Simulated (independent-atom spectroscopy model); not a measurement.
Calculated: angle-resolved photoelectron peak ratio of a uniform film on a substrate, with effective attenuation lengths from TPP-2M inelastic mean free paths (nominal band gaps) corrected for elastic scattering by the single-scattering albedo, Dirac-Hartree-Slater cross sections, magic-angle geometry in the dipole approximation. Angles are from the surface normal. Film TiN (4.87 g/cm³) on SiO₂ (2.2 g/cm³), photon energy 1253.6 eV, peaks Ti 2p3/2 (film) and O 1s (substrate).

Attenuation lengths: 1.36 nm for the film peak in the film, 1.25 nm for the substrate peak in the film and 2.05 nm in the substrate.

Q: The model is R = R∞·[1 − exp(−d/(L_f cos θ))]/exp(−d/(L_s cos θ)), with L_f and L_s the lengths of the film and substrate peaks in the film, and R∞ = 1.277 the ratio of the two bulk signals. How thick is the film?

```csv
emission angle (°),film/substrate ratio
0,2.52
10,2.59
20,2.81
30,3.25
40,4.09
45,4.80
50,5.85
55,7.55
```

A: d = 1.4 nm. At normal emission 1 − exp(−d/L_f) = 0.643 and exp(−d/L_s) = 0.325, which gives R ≈ 2.52.
